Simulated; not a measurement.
Property card for two-dimensional MoGeN4Si

MoGeN₄Si:
```yaml
crystal:
  lattice:
    - [2.93894, 0.00000, 0.00000]
    - [-1.46947, 2.54519, 0.00000]
    - [0.00000, 0.00000, 41.00000]
  atoms:
    - { symbol: N, position: [0.66667, 0.33333, 0.41295] }
    - { symbol: Si, position: [0.00000, 0.00000, 0.42457] }
    - { symbol: N, position: [0.00000, 0.00000, 0.46691] }
    - { symbol: Mo, position: [0.33333, 0.66667, 0.49687] }
    - { symbol: N, position: [0.00000, 0.00000, 0.52673] }
    - { symbol: Ge, position: [0.00000, 0.00000, 0.57181] }
    - { symbol: N, position: [0.66667, 0.33333, 0.58705] }
```
Free-standing layer in the xy plane with vacuum along z and no interaction between images.

Method: the unnamed program at the r²SCAN+D4 level (PAW). Lattice and atoms are relaxed at this level; other levels are named.

**Structure**

```json
{
  "In-plane lattice": "a = 2.939 Å",
  "distance_between_the_outermost_nuclei": "7.14 Å"
}
```

**Electronic structure**

```json
{
 "band_gap": "1.47 eV (indirect)",
 "valence_band_maximum": "at Γ",
 "conduction_band_minimum": "at K",
 "Ionisation potential (Kohn–Sham)": "5.75 from the upper, 5.25 eV from the lower vacuum level",
 "Electron affinity (Kohn–Sham)": "4.28 from the upper, 3.78 eV from the lower vacuum level",
 "Electron effective mass, in the valley at K": "0.38 mₑ",
 "Hole effective mass, in the valley at Γ": "3.3 mₑ",
 "Electron effective mass with spin–orbit coupling, in the valley at K": "band 1: 0.37 mₑ; band 2: 0.40 mₑ",
 "step_of_the_vacuum_level_across_the_layer": "0.51 eV",
 "Gap with spin–orbit coupling": "1.47 eV",
 "HSE06 gap on the r²SCAN+D4 cell": "1.88 eV"
}
```

**Charges**

```json
{
  "bader_charges": "N -2.36 to -1.45, Si +3.17, Mo +1.79, Ge +2.14 e"
}
```

Space group P3m1 (Janus MA2Z4-type). The layer was typed in or built on a layer type; whether it exists free-standing was not checked. Symmetry was held in the r²SCAN+D4 relaxation; whether a distortion lowers the energy is not shown. No spin polarisation was allowed. Scalar-relativistic: spin–orbit coupling is off unless named, which matters more the heavier the elements.

Potentials: the later of the program's two PAW sets.
